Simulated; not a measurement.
This cell of MoSe₂ (2H-MoS2 type, space group P6_3/mmc) is off equilibrium:

```yaml
crystal:
  lattice:
    - [3.30541, 0.00000, 0.00000]
    - [-1.65270, 2.86257, 0.00000]
    - [0.00000, 0.00000, 13.09573]
  atoms:
    - { symbol: Mo, position: [0.27953, 0.63976, 0.23979] }
    - { symbol: Mo, position: [0.66667, 0.33333, 0.75000] }
    - { symbol: Se, position: [0.33333, 0.66667, 0.62344] }
    - { symbol: Se, position: [0.66667, 0.33333, 0.12344] }
    - { symbol: Se, position: [0.66667, 0.33333, 0.37656] }
    - { symbol: Se, position: [0.33333, 0.66667, 0.87656] }
```

Calculation: r2SCAN+rVV10 (plane waves to 500 eV, PAW, scalar-relativistic). k mesh 9×9×2 (Γ-centred), Fermi-Dirac smearing 0.05 eV. The energy includes the smearing's −TS. Compression counts positive. As the smearing reaches across the gap at some points, energies and forces of such displacements shift with the k mesh and the smearing. MoSe2 is run without spin polarisation. MoSe2 was relaxed with its symmetry unable to fall.

Problem. What forces act on the atoms (eV/Å, Cartesian)?

Solution. 
| atom | Fx | Fy | Fz |
|---|---|---|---|
| Mo1 | 2.559 | 1.477 | 3.775 |
| Mo2 | -0.004 | -0.002 | -0.027 |
| Se3 | -0.005 | -0.003 | -0.001 |
| Se4 | -1.675 | -0.967 | -2.443 |
| Se5 | -0.869 | -0.502 | -1.310 |
| Se6 | -0.005 | -0.003 | 0.005 |

Problem. What is the stress tensor (GPa)?

Solution. 
```
    1.9      1.3      1.3
    1.3      0.4      0.7
    1.3      0.7      1.7
```
The pressure, a third of the trace, is 1.3 GPa.

Problem. In it atom 1 sits (-0.133, -0.077, -0.134) Å away from its relaxed site. What is its energy relative to the relaxed cell?

Solution. 471 meV/cell.

(For displaced atoms, the force is minus the slope of the energy, and its curvature is a force constant, which sets phonon frequencies.)
